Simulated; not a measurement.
What DFT gives for BeCo

```
CELL_PARAMETERS angstrom
2.62703 0.00000 0.00000
0.00000 2.62703 0.00000
0.00000 0.00000 2.62703
ATOMIC_POSITIONS crystal
Be 0.00000 0.00000 0.00000
Co 0.50000 0.50000 0.50000
```

The numbers come from plane-wave PAW DFT: PBE, no spin polarisation, 420 eV, 13×13×13 Γ-centred k points, fermi-dirac occupations (width 0.1 eV). Nothing was relaxed.

- Formation energy: -0.29 eV an atom against the elements' usual phases (free molecules for gases, crystals otherwise, with no correction for O₂ or N₂), so it is bound against them; other compounds may still compete. Relaxing would lower it.
- Stress: The pressure is -7.3 GPa (compression positive), so with the atoms held at these fractions the cell would first shrink.
- Charges: Bader charges in e: Be +1.40, Co -1.40. In the mean Be gives up most and Co takes most.
- Electronic structure: It is a metal, with about 2.4 states/eV a cell as the mean within 0.25 eV of the Fermi level, mostly Co d (91 %).
- Forces: The forces vanish by the symmetry of the sites.

Origin: a database entry at a rescaled volume. Caveats: no spin polarisation, so a magnetic state may lie lower.

The run behind this (2 atoms in its input) needed 9.8 s of wall time on one thread (processor not recorded). The program was a development build.
